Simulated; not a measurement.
Polymorphs of CdSe, each relaxed with PBEsol (plane waves, PAW):

A: P6_3mc
a = b = 4.301 Å, c = 14.044 Å, α = β = 90.00°, γ = 120.00°

```csv
atom,site,symmetry,x,y,z
Cd,2a,3m.,0.0000,0.0000,0.0003
Cd,2b,3m.,0.3333,0.6667,0.2502
Se,2a,3m.,0.0000,0.0000,0.3127
Se,2b,3m.,0.3333,0.6667,0.0624
```

B: rock salt (Fm-3m)
a = 5.628 Å, b = 5.628 Å, c = 5.628 Å, α = 90.00°, β = 90.00°, γ = 90.00°

| atom | site | symmetry | x | y | z |
|---|---|---|---|---|---|
| Cd | 4b | m-3m | 0.5000 | 0.5000 | 0.5000 |
| Se | 4a | m-3m | 0.0000 | 0.0000 | 0.0000 |

**Question.** Order them by energy per atom at 0 K (lowest first) at the level PBEsol.

**Answer.** A (+0 meV/atom), B (+92 meV/atom)

**Question.** Give each one's gap.

**Answer.** A 0.51 eV; B no gap.

Built on a structure type that need not be the filed one of that space group: A. Not the usual ambient phase: A; B. All cells were relaxed under the symmetry of their starts (and spin orders); stability against distortions was not tested throughout. Spin–orbit coupling is left out wherever it is not named.

Energies hold the estimated change up to a 700 eV cutoff; steps of a few meV lie near the error of the meshes.

Potentials: the later of the program's two PAW sets.
